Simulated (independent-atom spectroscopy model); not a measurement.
Calculated thin-foil intensities (RBEB ionisation, xraylib yields and rates) for an ideal detector. Only a fixed set of main lines is modelled (Kα, Kβ; from Sc Lℓ, Lη, Lα, Lβ1-4,6,15, Lγ1-3; from Gd Mα and Mβ, which are rough), and Siegbahn partners within 80 eV are merged at their weighted mean. Lines under 0.5 % are left out. Conditions: 80 keV beam, spectrum up to 40 keV.

Q: Every element of the compound shows at least one peak. Which elements are present, and in what ratio?

```csv
energy (keV),relative intensity
0.525,100.0
2.253,1.6
2.558,42.9
2.683,15.5
2.755,3.5
2.836,2.4
2.965,0.87
3.181,0.59
3.954,2.0
4.331,0.63
4.453,0.69
4.465,51.7
4.827,22.8
4.897,8.9
5.031,17.4
5.157,8.2
5.489,7.6
5.497,1.1
5.531,3.7
5.593,1.7
5.804,2.0
5.851,2.8
6.327,1.3
6.610,0.67
19.150,3.9
19.279,7.3
21.649,1.9
31.817,1.9
32.194,3.5
36.026,0.82
36.353,1.0
```

In this model the signal per atom, relative to the largest, is 0.518 for the peak at 0.525, 1.00 for the peak at 2.558, 0.804 for the peak at 4.465, 0.810 for the peak at 5.031.

A: Ba₃PrRu₂O₉. Assignments: 0.525 O Kα1,2, 2.253 Ru Lℓ, 2.558 Ru Lα1,2, 2.683 Ru Lβ1, 2.755 Ru Lβ3,4, 2.836 Ru Lβ2,15, 2.965 Ru Lγ1, 3.181 Ru Lγ2,3, 3.954 Ba Lℓ, 4.331 Ba Lη, 4.453 Pr Lℓ, 4.465 Ba Lα1,2, 4.827 Ba Lβ1, 4.897 Ba Lβ3,4, 5.031 Pr Lα1,2, 5.157 Ba Lβ2,15, 5.489 Pr Lβ1, 5.497 Pr Lβ4, 5.531 Ba Lγ1, 5.593 Pr Lβ3, 5.804 Ba Lγ2,3, 5.851 Pr Lβ2,15, 6.327 Pr Lγ1, 6.610 Pr Lγ2,3, 19.150 Ru Kα2, 19.279 Ru Kα1, 21.649 Ru Kβ1,3, 31.817 Ba Kα2, 32.194 Ba Kα1, 36.026 Pr Kα1, 36.353 Ba Kβ1,3. Intensity over signal per atom gives O 100.0/0.518 ≈ 190, Ru 42.9/1.00 ≈ 43, Ba 51.7/0.804 ≈ 64, Pr 17.4/0.810 ≈ 21, in the ratio 9 : 2 : 3 : 1.
